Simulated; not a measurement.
Input:

Input:
```yaml
crystal:
  lattice:
    - [4.2938478489, 0.0, 0.0]
    - [-2.1469239245, 3.7185813172, 0.0]
    - [0.0, 0.0, 7.0474794662]
  atoms:
    - { symbol: La, position: [0.0, 0.0, 0.0] }
    - { symbol: Al, position: [0.6666666667, 0.3333333333, 0.3642426684] }
    - { symbol: Al, position: [0.3333333333, 0.6666666667, 0.6357573316] }
    - { symbol: Ge, position: [0.6666666667, 0.3333333333, 0.7272456783] }
    - { symbol: Ge, position: [0.3333333333, 0.6666666667, 0.2727543217] }
kpoints:
  mp_grid: { grid: [11, 11, 6] }
  band_path:
    path:
      - [[0.0, 0.0, 0.0], [0.5, 0.0, 0.0], [0.3333333333, 0.3333333333, 0.0], [0.0, 0.0, 0.0], [0.0, 0.0, 0.5], [0.5, 0.0, 0.5], [0.3333333333, 0.3333333333, 0.5], [0.0, 0.0, 0.5]]  # Γ-M-K-Γ-A-L-H-A
      - [[0.5, 0.0, 0.5], [0.5, 0.0, 0.0]]  # L-M
      - [[0.3333333333, 0.3333333333, 0.5], [0.3333333333, 0.3333333333, 0.0]]  # H-K
    npoints: 12
hamiltonian:
  xc: r2scan
  pseudopotentials: { paw: { folder: ./paw }, kind: paw }
scf:
  n_extra_bands: 10
  convergence: { dr2_threshold: 0.0000000001 }
  occupations: { method: gaussian, width: 0.05 }
checkpoint: { write: metal.run }
output:
  forces: true
  stress: true
  eigenvalues: true
  cutoff_correction: 700 eV
  dos:
    e_range: [-15.0, 12.0]
    de: 0.05
    nscf_kmesh: { grid: [17, 17, 9] }
    projected: { site_lists: { cell: [Al, Ge, La] } }
```

Output (shortened):

```
La: projections on atomic orbitals take those of the free atom [Kr 4d10] 4f0 5s2 5p6 5d1 6s2, of charge +0.00 (hamiltonian.pseudopotentials.projection_atoms) …
Pseudopotential: La, paw, valence charge 11
Pseudopotential: Al, paw, valence charge 3
Pseudopotential: Ge, paw, valence charge 14
Functional definition: r2SCAN
Crystal: 5 atoms, lattice volume = 112.527 Å³
Basis set: ecut = 500 eV, 2863 PW (Γ), exchange–correlation on 128×128×216 points (64 copies of the dense FFT grid, shifted against one another)
Bands: 33, of which v1, the nominal top of the filled ones, is band 23 counted from 1 (22 counted from 0)
Symmetry: 12 space group operations
Space group: P-3m1 (ITA 164), of the structure as read, at distance tolerance 4.8e-5 Å
k-points: 84 of 726
SCF iter   1: F=—  HF=-15955.029265 eV  |F-HF|=—  |Δ(HF+E_count)|=         —  Δρ=3.80e-2  dr2=7.26e0  dr2_τ=3.50e-2  ethr=3.10e-3  ⟨swp⟩=6.2  Hψ=11983  notcnv=0
preconditioner: auto → Kerker (q_TF=auto, 2.342 Å⁻¹)
SCF iter   2: F=—  HF=-15954.462729 eV  |F-HF|=—  |Δ(HF+E_count)|=   5.67e-1  Δρ=2.39e-2  dr2=2.31e0  dr2_τ=8.05e-3  ethr=3.10e-3  ⟨swp⟩=3.2  Hψ=4782  notcnv=0  defer=193
SCF iter   3: F=—  HF=-15954.293955 eV  |F-HF|=—  |Δ(HF+E_count)|=   1.69e-1  Δρ=7.35e-3  dr2=2.72e-1  dr2_τ=6.39e-3  ethr=3.10e-3  ⟨swp⟩=3.0  Hψ=4249  notcnv=0  defer=193
SCF iter   4: F=—  HF=-15954.271718 eV  |F-HF|=—  |Δ(HF+E_count)|=   2.22e-2  Δρ=3.80e-3  dr2=2.86e-2  dr2_τ=1.52e-4  ethr=6.04e-4  ⟨swp⟩=4.0  Hψ=5926  notcnv=0  defer=199
SCF iter   5: F=—  HF=-15954.273813 eV  |F-HF|=—  |Δ(HF+E_count)|=   2.10e-3  Δρ=1.60e-3  dr2=6.84e-3  dr2_τ=6.86e-5  ethr=6.36e-5  ⟨swp⟩=2.6  Hψ=5295  notcnv=0  defer=203
SCF iter   6: F=—  HF=-15954.273680 eV  |F-HF|=—  |Δ(HF+E_count)|=   1.33e-4  Δρ=7.61e-4  dr2=1.29e-3  dr2_τ=6.97e-6  ethr=1.52e-5  ⟨swp⟩=2.1  Hψ=5035  notcnv=0  defer=197
SCF iter   7: F=—  HF=-15954.273688 eV  |F-HF|=—  |Δ(HF+E_count)|=   8.26e-6  Δρ=1.90e-4  dr2=6.80e-5  dr2_τ=2.08e-6  ethr=2.88e-6  ⟨swp⟩=2.0  Hψ=5185  notcnv=0  defer=197
SCF iter   8: F=—  HF=-15954.273685 eV  |F-HF|=—  |Δ(HF+E_count)|=   3.65e-6  Δρ=6.62e-5  dr2=4.67e-6  dr2_τ=4.61e-8  ethr=1.51e-7  ⟨swp⟩=2.2  Hψ=4555  notcnv=0  defer=197
SCF iter  13: F=-15954.273686 eV  HF=-15954.273686 eV  |F-HF|=1.82e-11  |Δ(HF+E_count)|=  1.02e-10  Δρ=1.33e-7  dr2=2.10e-11  dr2_τ=3.27e-13  ethr=1.00e-12  ⟨swp⟩=11.4  Hψ=12201  notcnv=0
SCF 1 converged in 13 iterations: F = -15954.273686 eV  dr2 = 2.10e-11
NSCF: frozen V_eff on 111 k-points
NSCF: frozen V_eff on 261 k-points
SCF converged after 13 iterations
Free energy (F): -15954.273686 eV
Harris-Foulkes:  -15954.273686 eV  (|F-HF|=1.82e-11)
Internal energy: -15954.271766 eV  (E = F + TS)
E sigma→0 (E₀):  -15954.272726 eV
Entropy (-TS):   -0.001920 eV (-0.384 meV/atom)
Estimated correction to a cutoff of 700 eV: -0.003655 eV
Fermi energy:    9.702245 eV
--- Per-component energies (eV) ---
  E_band       = -321.176116
  E_kinetic    = 417.158295
  E_local      = -5134.039340  (includes V_loc(G=0)·N_el)
  E_nonlocal   = 540.591670
  E_hartree    = 2439.393207
  E_xc         = -337.690666
  E_vxc        = -357.584341  (∫ρ·V_xc dr)
  E_paw        = -10439.904495  (= ΣΔE_a)
  E_vpaw       = -683.479307  (= ΣTr[D̂ρ^β])
  E_aug_tail   = -0.000007  (compensation charges beyond the density's cutoff)
  E_vtau       = 17.390358  (kinetic-family band-sum trace: ∫τ·v_τ [+ j·A + Jᵃ·Aᵃ] dr)
  E_ewald      = -3437.556916
  E_core_change = -2.223514  (= ΣΔE_core)
  E_smearing   = -0.001920  (= −TS)
  E_closure    = 0.000000  (closes the sum)
  Σ components = -15954.273686   (vs F -15954.273686, Δ=0.00e0)
  [band-id]    e_kinetic+e_local+e_nonlocal+2·e_hartree+e_vxc+e_vpaw+e_augmentation_tail+e_vtau = -321.176258   (vs E_band -321.176116, Δ=-1.41e-4)
--- Forces (eV/Å), atoms counted from 1 ---
  atom   1  La     0.00000000     0.00000000     0.00000000
  atom   2  Al     0.00000000     0.00000000     0.00125941
  atom   3  Al     0.00000000     0.00000000    -0.00125941
  atom   4  Ge     0.00000000     0.00000000    -0.00502808
  atom   5  Ge     0.00000000     0.00000000     0.00502808
  max |Σ_I F_I| component: 4.63e-18 eV/Å
--- Stress (GPa, compression-positive) ---
       -0.006074       0.000000       0.000000
        0.000000      -0.006074       0.000000
        0.000000       0.000000      -0.004682
  P = ⅓ Tr σ = -0.0056 GPa (-0.056 kbar)
--- Band table (eV; the first three rows and the last of 84) ---
  k-point 0: bands = ["-24.5930", "-15.2952", "-15.2952", "-15.2946", "-15.2946", "-15.2754", "-15.2752", "-15.2636", "-15.2636", "-15.2619", "-15.2619", "-8.0933", "-7.7445", "-7.7445", "-2.1585", "0.2568", "4.1832", "7.1796", "7.1796", "8.7871", "8.9602", …
  k-point 1: bands = ["-24.5930", "-15.2960", "-15.2960", "-15.2939", "-15.2939", "-15.2754", "-15.2751", "-15.2635", "-15.2635", "-15.2620", "-15.2620", "-8.0963", "-7.7445", "-7.7445", "-2.0760", "0.0663", "4.4739", "7.2504", "7.2504", "8.5282", "8.7284", …
  k-point 2: bands = ["-24.5929", "-15.2967", "-15.2967", "-15.2932", "-15.2932", "-15.2755", "-15.2750", "-15.2632", "-15.2632", "-15.2622", "-15.2622", "-8.1023", "-7.7445", "-7.7445", "-1.8707", "-0.3252", "5.1728", "7.4560", "7.4560", "7.5634", "8.2783", …
  k-point 83: bands = ["-24.5602", "-15.2955", "-15.2936", "-15.2936", "-15.2887", "-15.2728", "-15.2726", "-15.2648", "-15.2636", "-15.2633", "-15.2604", "-8.0865", "-7.9982", "-7.9288", "-0.1635", "0.2170", "3.6623", "3.8221", "5.2425", "6.2959", "6.8167", …
```

Cost: about 4 core-minutes (a rough figure) on shared cores.

The first step of the workflow began from a Materials Project structure, measured or hypothetical; the Crystallography Open Database files this formula in space group No. 164, but the cells were not matched. Whether it is the stable phase at ambient conditions was not checked. The r²SCAN relaxation kept the symmetry of its start; whether a distortion lowers the energy is not shown. Scalar-relativistic: spin–orbit coupling is off unless named, which matters more the heavier the elements.

Potentials: the earlier of the program's two PAW sets. The files were generated under PBE; for other functionals the program regenerates the frozen cores, and for LDA and PBEsol the local potential too.

The program is a plane-wave DFT code.
